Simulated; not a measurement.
## PtS-type RaS: what the numbers say

Method: PBEsol, scalar-relativistic; no spin polarisation; PAW, 600 eV, Γ-centred 8×8×4 mesh, 0.05 eV Gaussian smearing; PAW files: the program's generated set soft_2.

This is a trial structure: the heavier alkaline earths' oxides and chalcogenides take the rock-salt structure.

The relaxed structure (symmetry read at 0.01 Å). Symmetry: P4_2/mmc, No. 131, tetragonal system. Conventional cell: a = 4.638 Å, b = 4.638 Å, c = 8.334 Å, α = 90.00°, β = 90.00°, γ = 90.00°. Ra (site symmetry mmm) has 4 S at 3.12 Å as nearest neighbours. Around S (site symmetry -4m2) lie 4 Ra at 3.12 Å. (Shells end 15 % past the nearest neighbour.)

**Question.** Should it be a metal or an insulator?

**Answer.** Formal charges Ra²⁺, S²⁻ balance and leave closed shells on every ion, so a band insulator is expected, and the gap is 0.66 eV.

**Question.** What kind of gap is it?

**Answer.** It is indirect: 0.66 eV, against 0.75 eV for the smallest direct gap. Within 0.6 eV of the edges the projected states are 96 % S 3p at the top of the valence band and 74 % Ra 7s at the bottom of the conduction band. The lowest excitation takes an electron from S back to Ra, as in polar semiconductors.

**Question.** How stiff is it, in energy terms?

**Answer.** B0·V0 = 24.9 GPa × 44.79 Å³ = 6.97 eV/atom sets the scale: near the minimum ΔE ≈ ½ B0 V0 x², with x = V/V0 − 1, and a pressure of 0.25 GPa squeezes the volume by about 1 %. At the ends of the curve: x = −3.9 % predicts 5.4 meV/atom and the run gives 5.7; x = +4.1 % predicts 5.8 meV/atom and the run gives 5.5. The lopsidedness is anharmonic: atoms resist being pushed together more than being pulled apart.

All results together:

| Item | Value |
| --- | --- |
| Volume | 44.82 Å³/atom |
| Band gap | 0.66 eV |
| Smallest direct gap | 0.75 eV |
| Formation energy from the elements (0 K, uncorrected) | -1.48 eV/atom |
| Bulk modulus (Birch–Murnaghan) | 25 GPa |
| Pressure derivative B0′ | 3.3 |

Semilocal functionals underestimate band gaps, commonly by a third or more. Spin–orbit coupling, which matters for such heavy elements, is left out.

Wall-clock times with 4 atoms in the input, where recorded: PBEsol fixed-volume relaxation (4 runs), 26 to 27 s each; PBEsol single point, 32 s. They ran on 4 threads (processor not recorded). This isn't a like-for-like benchmark. The program was a development build.
